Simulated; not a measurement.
Structure search: one HfH2 candidate

The calculation used DFT PBE, scalar-relativistic, plane waves, PAW. Cutoff 420 eV, Gaussian smearing, Γ-centred meshes. Cell and atoms relax first on a coarse mesh and then on a finer one. In between, the cell is made exact in the group found at 0.06 Å. In metals the finer mesh still leaves noise of several meV/atom or more. The steps can't lower the symmetry of their start. No spin polarisation.

The cell of HfH2 is invented: random cell by space group and Wyckoff sites (Cmmm, No. 65). The dimensions are guesses.

Space group Cmmm (No. 65). a = 3.610 Å, b = 6.157 Å, c = 2.906 Å, α = 90.00°, β = 90.00°, γ = 90.00°
| atom | site | symmetry | x | y | z |
| --- | --- | --- | --- | --- | --- |
| Hf | 2a | mmm | 0.0000 | 0.0000 | 0.0000 |
| H | 4e | ..2/m | 0.2500 | 0.2500 | 0.0000 |

Energies over the elements count from the elements' standard structures at the same level (H₂ as a molecule), with no fitted energy shifts.

Question: Where does the relaxation end?

Answer: The symmetry goes from Cmmm (No. 65) to P4/mmm (No. 123). The volume per atom grows by 35.7 %, from 10.8 to 14.6 Å³. The shortest distance goes from 1.78 Å (Hf–H) to 1.91 Å (Hf–H). The energy falls by about 0.15 eV/atom (the start's value is from the coarse mesh). Conventional cell: a = 3.812 Å, c = 3.016 Å. Hf is surrounded by 4 H at 1.91 Å and 2 Hf at 3.02 Å; H is surrounded by 2 Hf at 1.91 Å.

```xyz
3
Lattice="3.8116 0.0000 0.0000 0.0000 3.8116 0.0000 0.0000 0.0000 3.0165" Properties=species:S:1:pos:R:3 pbc="T T T"
Hf    0.0000    0.0000    0.0000
H     0.0000    1.9058    0.0000
H     1.9058    0.0000    0.0000
```

Question: Give its energy and gap.

Answer:

* Formation energy: +0.37 eV/atom
* Gap on the 12×12×16 mesh of the 3-atom cell: 0 eV (a metal)

A positive value: parting into the elements would lower its energy.

The last run used Gaussian smearing of 0.10 eV. The end has Cmmm (No. 65) at a tolerance of 0.01 Å; the cell shown is made exact in the group found at 0.05 Å. These runs have no spin–orbit coupling, which can matter for Hf. With hydrogen, zero-point motion can shift formation energies by some tens of meV/atom. A structure relaxed within its symmetry needn't be a true minimum. Another cell of HfH2 relaxed alike, in I4/mmm, lies 0.84 eV/atom lower, so this cell isn't the stable form at this level.

Wall times with 3 atoms in the input, where recorded: PBE single point, 1.5 s; PBE cell relaxation (3 runs), 35 s to 2 min each. They ran on one thread of Arm Neoverse V2. Launch command: `dft run input.yaml --threads 1 --pin off --max-ram 2560MiB --backend cpu --events-out ev --progress --plain --runs-dir out`. This isn't a like-for-like benchmark. The hosts were shared, so the times are rough. The program was a development build.
